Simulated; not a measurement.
**PaRh3 in the AuCu3-type structure**

Level of theory: DFT, r²SCAN, scalar-relativistic, collinear spin; plane waves to 500 eV with PAW datasets, 8×8×8 k-mesh, Gaussian smearing of 0.05 eV. The datasets are the program's generated set soft_2.

```
Pa Rh
1.0
     4.02650    0.00000    0.00000
     0.00000    4.02650    0.00000
     0.00000    0.00000    4.02650
Pa Rh
1 3
Direct
  0.00000 0.00000 0.00000
  0.00000 0.50000 0.50000
  0.50000 0.50000 0.00000
  0.50000 0.00000 0.50000
```

The start was a prototype's sites filled with these elements; the Crystallography Open Database holds the compound in this structure.


The cell is relaxed to zero pressure at this level.

The cell has space group Pm-3m (read at 0.01 Å). In it the stress is -0.01, -0.01, -0.01, 0.00, 0.00, 0.00 GPa and the largest force component 0.000 eV/Å. Each change below starts from this cell, without further relaxation. Stress is in GPa, positive in compression, in the order xx, yy, zz, yz, xz, xy; energies are counted from the cell above and are free energies with the smearing's entropy, which match forces and stress in a metal.

One atom was moved along a Cartesian axis, and these forces appeared. Which atom, and about how far?
```tsv
atom	Fx (eV/Å)	Fy	Fz
Pa1	0.000	0.098	0.000
Rh2	0.000	0.514	0.000
Rh3	0.000	0.514	0.000
Rh4	0.000	-1.126	0.000
```

Atom 4 (Rh) is moved by 0.12 Å along y; the energy changes by 67.9 meV per cell.

What stress follows from an engineering strain of 2 % in yz, atoms carried along?

-0.02, 0.12, 0.12, -1.94, 0.00, 0.00 GPa; the energy changes by 7.9 meV per cell.
The change of the stress over the strain gives a clamped-atom stiffness of about 97 GPa for this component.
In a harmonic crystal the energy would rise by V(½Cε² − σ₀ε), with σ₀ the stress of the unstrained cell, = 7.9 meV, which matches.

All atoms and the cell are disturbed at random:
```
CELL_PARAMETERS angstrom
4.02389 -0.01689 -0.01292
-0.01689 4.00732 -0.00486
-0.01292 -0.00486 4.01057
ATOMIC_POSITIONS crystal
Pa 0.94793 0.98623 0.01085
Rh 0.01076 0.48540 0.51861
Rh 0.54021 0.53822 0.97790
Rh 0.50111 0.99016 0.49265
```
Give the energy change, the stress and the forces.

730.7 meV per cell; stress 10.46, 11.12, 8.59, -0.13, -0.66, 2.93 GPa.
| atom | Fx (eV/Å) | Fy | Fz |
| --- | --- | --- | --- |
| Pa1 | 2.635 | 1.133 | -0.120 |
| Rh2 | 0.335 | 0.136 | -0.917 |
| Rh3 | -2.343 | -2.171 | 1.016 |
| Rh4 | -0.627 | 0.902 | 0.021 |

No spin–orbit coupling, a notable omission for heavy elements. The run wasn't fully tested for a lower electronic state.

Timing: 4 timed runs behind this (inputs of 4 atoms) took 32 s to 4.8 min of wall time each, on 4 threads of Arm Neoverse V2. Launch command: `dft run input.yaml --threads 4 --pin off --max-ram 8192MiB --backend cpu --events-out ev --progress --plain --runs-dir out`. The hosts were shared, so the times are rough. The program was a development build.
